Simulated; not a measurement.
**How far is this Co3Si4Ni from the hull?**

Method: DFT PBE, scalar-relativistic, plane waves, PAW. Settings: cutoff 420 eV, Γ-centred meshes spaced at most about 0.3 Å⁻¹, and about 0.25 Å⁻¹ or finer for metals (2π included), Gaussian smearing. Spin is collinear in cells that carry moments; the others ran without spin or lost their moments.

Energies over the elements count from the elements' standard structures at the same level, with no fitted energy shifts.

Temperature and zero-point effects are left out. Another magnetic order may lie lower.

The competitors are the elements and 16 reference phases of this chemical system (from databases or known types, among them Co2Si, Co3Si, CoSi, CoSi2, CoSi3, CoSi4Ni, CoSiNi, Si2Ni), relaxed at the same level; some compounds that the Crystallography Open Database lists (Si12Ni31) aren't among them, so the margin is a lower bound.

The candidate was reached from: Ni/Co ordered on a cell of SiNi.

```
Si Ni Co
1.0
     2.82646    0.00000    0.00000
     0.00000    6.73977    0.00000
     0.00000    0.00000    4.76985
Si Ni Co
4 1 3
Direct
  0.50000 0.50000 0.84131
  0.50000 0.00000 0.83910
  0.00000 0.24685 0.15838
  0.00000 0.75314 0.15838
  0.50000 0.50000 0.33798
  0.50000 0.00000 0.33524
  0.00000 0.25138 0.66481
  0.00000 0.74862 0.66481
```

The lowest competing mixture at this composition:

```
phase      space group             source  share of atoms  ΔE_f (eV/atom)
 CoSi  P2_13 (No. 198)  Materials Project          0.7500          -0.606
 SiNi    Pnma (No. 62)                COD          0.2500          -0.505
```

Question: What are the hull's energy here, the candidate's formation energy and its margin?

Answer: The hull lies at -0.581 eV/atom, the weighted sum of the last column. The candidate has -0.438 eV/atom, which is at least 143 meV/atom above it. The candidate matches no cell in the subsets of the Crystallography Open Database and the Materials Project at hand. Checks: no imaginary mode at Γ (other wave vectors untested). It carries parallel moments up to 0.4 μB.
